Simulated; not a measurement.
According to plane-wave PAW PBE, Ru in the dhcp (α-La type) structure (P6_3/mmc) relaxes to a = 2.709 Å, c = 8.701 Å. Ru on 2a has 12 nearest neighbours from 2.68 Å (cuboctahedral); Ru on 2d has 12 nearest neighbours from 2.68 Å (anticuboctahedral).

Electronic character: metallic (no gap). Gap from PBE with spin–orbit coupling: none (metallic).

The bulk modulus is 307 GPa.

The start of the workflow was typed in or built on a structure type. Its sites differ from those of the usual phase in this space group: another stacking or structure type. Symmetry was held in the PBE relaxation; whether a distortion lowers the energy is not shown. No spin polarisation was allowed. Axis ratios of metals converge slowly with the k-mesh, so a and c are less sure than the volume. Scalar-relativistic: spin–orbit coupling is off unless named, which matters more the heavier the elements.

Potentials: the later of the program's two PAW sets.
